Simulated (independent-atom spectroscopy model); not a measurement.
X-ray reflectivity of Al / Pt / CeO₂ / In / Si

Model calculation of the specular X-ray reflectivity by Parratt recursion with Névot-Croce roughness and Henke factors; no beam divergence or background; θ is the grazing angle of incidence, not 2θ. Photon energy 8047.8 eV; layers from the top.

| layer | density (g/cm³) | thickness (nm) | roughness of its top (nm) |
| --- | --- | --- | --- |
| Al | 2.37 | 7.4 | 0.38 |
| Pt | 20.34 | 23.7 | 0.52 |
| CeO₂ | 7.04 | 7.43 | 0.6 |
| In | 6.49 | 35.3 | 0.91 |
| Si | 2.33 | substrate | 0.68 |

| θ (°) | log₁₀ R |
| --- | --- |
| 0.06 | 0.00 |
| 0.07 | -0.01 |
| 0.08 | -0.01 |
| 0.09 | -0.01 |
| 0.1 | -0.01 |
| 0.11 | -0.01 |
| 0.12 | -0.01 |
| 0.13 | -0.01 |
| 0.14 | -0.01 |
| 0.15 | -0.01 |
| 0.16 | -0.01 |
| 0.17 | -0.02 |
| 0.18 | -0.02 |
| 0.19 | -0.02 |
| 0.2 | -0.02 |
| 0.21 | -0.02 |
| 0.22 | -0.02 |
| 0.23 | -0.03 |
| 0.24 | -0.03 |
| 0.25 | -0.03 |
| 0.26 | -0.03 |
| 0.27 | -0.04 |
| 0.28 | -0.04 |
| 0.29 | -0.04 |
| 0.3 | -0.05 |
| 0.31 | -0.05 |
| 0.32 | -0.05 |
| 0.33 | -0.06 |
| 0.34 | -0.06 |
| 0.35 | -0.07 |
| 0.36 | -0.08 |
| 0.37 | -0.08 |
| 0.38 | -0.09 |
| 0.39 | -0.10 |
| 0.4 | -0.10 |
| 0.41 | -0.11 |
| 0.42 | -0.12 |
| 0.43 | -0.13 |
| 0.44 | -0.14 |
| 0.45 | -0.14 |
| 0.46 | -0.15 |
| 0.47 | -0.16 |
| 0.48 | -0.17 |
| 0.49 | -0.18 |
| 0.5 | -0.19 |
| 0.51 | -0.21 |
| 0.52 | -0.22 |
| 0.53 | -0.24 |
| 0.54 | -0.27 |
| 0.55 | -0.30 |
| 0.56 | -0.35 |
| 0.57 | -0.42 |
| 0.58 | -0.50 |
| 0.59 | -0.60 |
| 0.6 | -0.69 |
| 0.61 | -0.72 |
| 0.62 | -0.74 |
| 0.63 | -0.77 |
| 0.64 | -0.84 |
| 0.65 | -0.95 |

The reflectivity stays below one half from 0.55° on. Away from its ends the grid shows no minima deeper than 0.02 in log₁₀ R, and log₁₀ R is -0.9 at 0.65°.
